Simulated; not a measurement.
**Notes on Zr3Sn**

```
Sn Zr
1.0
     5.70195    0.00000    0.00000
     0.00000    5.70195    0.00000
     0.00000    0.00000    5.70195
Sn Zr
2 6
Direct
  0.00000 0.00000 0.00000
  0.50000 0.50000 0.50000
  0.25000 0.00000 0.50000
  0.50000 0.75000 0.00000
  0.75000 0.00000 0.50000
  0.50000 0.25000 0.00000
  0.00000 0.50000 0.75000
  0.00000 0.50000 0.25000
```

Method: r2SCAN, no spin polarisation; PAW, plane waves to 500 eV, 5×5×5 Γ-centred mesh, tetrahedron occupations, atoms fixed.

(1) Which element gives electrons and which takes them?

(2) Metal or insulator?

(3) What do density and ELF say about some of the short contacts?

(4) What does the stress say?

(5) What is the formation energy?

Origin: a known structure type with other elements, at an estimated volume, so it need not be a known compound. Caveats: empty levels are not fully converged; many states at the Fermi level without spin polarisation, so a magnetic state may lie lower; forces and stress under tetrahedra may miss the slope of the energy.

Answers

(1) Bader charges in e: Zr +0.57, Sn -1.71. In the mean Zr gives up most and Sn takes most.

(2) It is a metal, with about 11 states/eV a cell as the mean within 0.25 eV of the Fermi level, mostly Zr d (84 %).

(3) Zr–Zr at 2.85 Å: least valence density 0.29 e/Å³ and ELF 0.27 there. Sn–Zr at 3.19 Å: least valence density 0.17 e/Å³ and ELF 0.15 there. Both are smooth PAW fields, read partly inside the augmentation spheres.

(4) The pressure is -3.5 GPa (compression positive), so with the atoms held at these fractions the cell would first shrink.

(5) -0.40 eV an atom against the elements' usual phases (free molecules for gases, crystals otherwise, with no correction for O₂ or N₂), so it is bound against them; other compounds may still compete. Relaxing would lower it.

Cost: the run behind this (8 atoms in its input) took 2 min of wall time on one thread (processor not recorded). The program was a development build.
